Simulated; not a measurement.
La₃Tl (Cu3Au type)

```yaml
crystal:
  lattice:
    - [5.08356, 0.00000, 0.00000]
    - [0.00000, 5.08356, 0.00000]
    - [0.00000, 0.00000, 5.08356]
  atoms:
    - { symbol: La, position: [0.00000, 0.50000, 0.50000] }
    - { symbol: La, position: [0.50000, 0.00000, 0.50000] }
    - { symbol: La, position: [0.50000, 0.50000, 0.00000] }
    - { symbol: Tl, position: [0.00000, 0.00000, 0.00000] }
```

The slice is a {110} plane (indices of the conventional cell) through the point (0.000, 0.500, 0.500) (fractional), spanned by u = [100] and v = [011] in vectors of this cell: u (5.08 Å) and v (7.19 Å, at 90° to u). It covers one period; positions are fractions (u, v).

All values below come from PBE (plane waves to 420 eV, PAW, scalar-relativistic). k mesh 9×9×9. Near the nuclei the fields are pseudised (PAW); where an atom keeps semicore shells as valence, they peak there. La3Tl is run without spin polarisation. La3Tl was relaxed with its symmetry unable to fall. Spin-orbit coupling is left out, though Tl is heavy.

Three fields on this plane, each scaled to ten steps between its own extremes (0 low, 9 high; the total valence density on a logarithmic scale, the potential cut 8 eV below its top; x marks points blanked near nuclei; v = 0 in the bottom row):

Map A
```
|xxxxx00478999987400xxxx|
|xxxxx01578999987510xxxx|
|xxxx0035788888875300xxx|
|xx00014677777777641000x|
|00002456666666666542000|
|00135666665555666665310|
|44566777655445567776654|
|66778877655445567788776|
|77788887655445567888877|
|55678887765555677888765|
|00146788776666778876410|
|xx00367887777778876300x|
|xxxx0478888888888740xxx|
|xxxxx16899988999861xxxx|
|xxxxx05899999999850xxxx|
|xxxxx05899999999850xxxx|
|xxxxx05899999999850xxxx|
|xxxxx16899988999861xxxx|
|xxxx0478888888888740xxx|
|xx00367887777778876300x|
|00146788776666778876410|
|55678887765555677888765|
|77788887655445567888877|
|66778877655445567788776|
|44566777655445567776654|
|00135666665555666665310|
|00002456666666666542000|
|xx00014677777777641000x|
|xxxx0035788888875300xxx|
|xxxxx01578999987510xxxx|
|xxxxx00478999987400xxxx|
|xxxxx00478999987400xxxx|
```

Map B
```
|xxxxx72124677642127xxxx|
|xxxxx52124566542125xxxx|
|xxxx8311244444421138xxx|
|xx98421223333332212489x|
|77531112222112222111357|
|21111123221111223211111|
|00012233210000123322100|
|11223433210000123343221|
|33334443100000013444333|
|33344443100000013444433|
|33333443210000123443333|
|xx33334321100112343333x|
|xxxx3344322112234433xxx|
|xxxxx33443322334433xxxx|
|xxxxx33444444444433xxxx|
|xxxxx33444444444433xxxx|
|xxxxx33444444444433xxxx|
|xxxxx33443322334433xxxx|
|xxxx3344322112234433xxx|
|xx33334321100112343333x|
|33333443210000123443333|
|33344443100000013444433|
|33334443100000013444333|
|11223433210000123343221|
|00012233210000123322100|
|21111123221111223211111|
|77531112222112222111357|
|xx98421223333332212489x|
|xxxx8311244444421138xxx|
|xxxxx52124566542125xxxx|
|xxxxx72124677642127xxxx|
|xxxxx73125677652137xxxx|
```

Map C
```
|xxxxx85321111112358xxxx|
|xxxxx74211111111247xxxx|
|xxxx8532111111112358xxx|
|xx98642211111111224689x|
|87654221111111111224567|
|44432211112222111122344|
|22221111112222111111222|
|22211111111221111111122|
|33222111111111111112223|
|44432211111111111122344|
|77654321100000011234567|
|xx97542110000001124579x|
|xxxx7532100000012357xxx|
|xxxxx64210000001246xxxx|
|xxxxx74210000001247xxxx|
|xxxxx75310000001357xxxx|
|xxxxx74210000001247xxxx|
|xxxxx64210000001246xxxx|
|xxxx7532100000012357xxx|
|xx97542110000001124579x|
|77654321100000011234567|
|44432211111111111122344|
|33222111111111111112223|
|22211111111221111111122|
|22221111112222111111222|
|44432211112222111122344|
|87654221111111111224567|
|xx98642211111111224689x|
|xxxx8532111111112358xxx|
|xxxxx74211111111247xxxx|
|xxxxx85321111112358xxxx|
|xxxxx85321111112358xxxx|
```

Problem. Assign the maps to these fields: electron localisation function (ELF); valence electron density; electrostatic potential energy of an electron, from the cell's mean.

Solution. A is the electrostatic potential energy of an electron, from the cell's mean; B is the electron localisation function (ELF); C is the valence electron density.
